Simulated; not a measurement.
Data:

Rb₂TiCl₆:
```cif
data_Cl24Rb8Ti4
_chemical_formula_sum 'Rb8 Ti4 Cl24'
_space_group_name_H-M_alt 'Fm-3m'
_space_group_IT_number 225
_space_group_name_Hall '-F 4 2 3'
_cell_length_a 10.00730
_cell_length_b 10.00730
_cell_length_c 10.00730
_cell_angle_alpha 90.000
_cell_angle_beta 90.000
_cell_angle_gamma 90.000
loop_
_atom_site_label
_atom_site_type_symbol
_atom_site_symmetry_multiplicity
_atom_site_Wyckoff_symbol
_atom_site_fract_x
_atom_site_fract_y
_atom_site_fract_z
_atom_site_occupancy
Rb1 Rb 8 c 0.25000 0.25000 0.25000 1
Ti1 Ti 4 a 0.00000 0.00000 0.00000 1
Cl1 Cl 24 e 0.00000 0.00000 0.23492 1
```
(The calculation used a cell of 9 atoms; values per cell refer to that cell.)

This is the r²SCAN-relaxed structure.

**Question.** All from r²SCAN in a plane-wave PAW code, unless another level is named. Estimate the formation energy from the elements (no fitted shifts).

**Answer.** -2.05 eV/atom.

**Question.** And the hole effective mass, band 2 of 3 at the edge?

**Answer.** 1.1 along [100], 1.6 along [110], 1.4 along [111] (mₑ).

**Question.** Predict the HSE06 gap on the r²SCAN cell.

**Answer.** 3.50 eV.

**Question.** And the gap with spin–orbit coupling?

**Answer.** 2.43 eV.

The first step of the workflow began from a Materials Project structure, measured or hypothetical; the Crystallography Open Database files this formula in space group No. 225, but the cells were not matched. Whether it is the stable phase at ambient conditions was not checked. Symmetry was held in the r²SCAN relaxation; whether a distortion lowers the energy is not shown. No spin polarisation was allowed. The references are the lowest solids computed at this level, not always the standard phases (solids in place of the gases). Scalar-relativistic: spin–orbit coupling is off unless named, which matters more the heavier the elements.

Potentials: the later of the program's two PAW sets.
